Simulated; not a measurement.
ZrRh3:
```xyz
4
Lattice="-1.9674 1.9674 3.8803 1.9674 -1.9674 3.8803 1.9674 1.9674 -3.8803" Properties=species:S:1:pos:R:3 pbc="T T T"
Rh     0.0000     0.0000     3.8803
Rh     0.0000     1.9674     1.9401
Rh     1.9674     0.0000     1.9401
Zr     0.0000     0.0000     0.0000
```

Relaxed with PBEsol. Special points in fractions of this cell's reciprocal vectors: Γ (0.000, 0.000, 0.000); X (0.000, 0.000, 0.500); P (0.250, 0.250, 0.250); N (0.000, 0.500, 0.000); M (0.500, 0.500, -0.500); S (0.314, 0.686, -0.314); S0 (-0.314, 0.314, 0.314); R (-0.129, 0.129, 0.500); G (0.500, 0.500, -0.129).

Problem. List the band energies nearest the Fermi level at these points for DFT-PBEsol with spin–orbit coupling with PAW potentials.

Solution. In eV from the Fermi level; about four levels below and three above (degenerate sets whole), none deeper than 8.9 eV; points with the same levels are listed once.

| k | below | above |
|---|---|---|
| Γ | -0.75 -0.75 -0.24 -0.24 | 1.04 1.04 2.74 2.74 |
| X | -0.89 -0.89 -0.47 -0.47 | 0.17 0.17 1.22 1.22 |
| P | -0.58 -0.58 -0.56 -0.56 | 0.00 0.00 2.48 2.48 |
| N | -0.99 -0.99 -0.93 -0.93 | 0.22 0.22 0.46 0.46 |
| M | -0.19 -0.19 -0.06 -0.06 | 0.33 0.33 1.03 1.03 |
| S | -0.50 -0.50 -0.27 -0.27 | 0.38 0.38 0.89 0.89 |
| R | -0.31 -0.31 -0.21 -0.21 | 0.58 0.58 0.73 0.73 |

Space group I4/mmm. A made-up cell: these elements were put on the sites of a structure type; neither database checked (COD, Materials Project) lists it. COD files the formula under space group No. 221, so this cell is another polymorph or a model. Whether it is the stable phase at ambient conditions was not checked. The cell was relaxed with PBEsol under the symmetry of its start; of distortions, only those at the zone centre were tested. No spin polarisation was allowed.

Potentials: the earlier of the program's two PAW sets. The files were generated under PBE; for other functionals the program regenerates the frozen cores, and for LDA and PBEsol the local potential too.
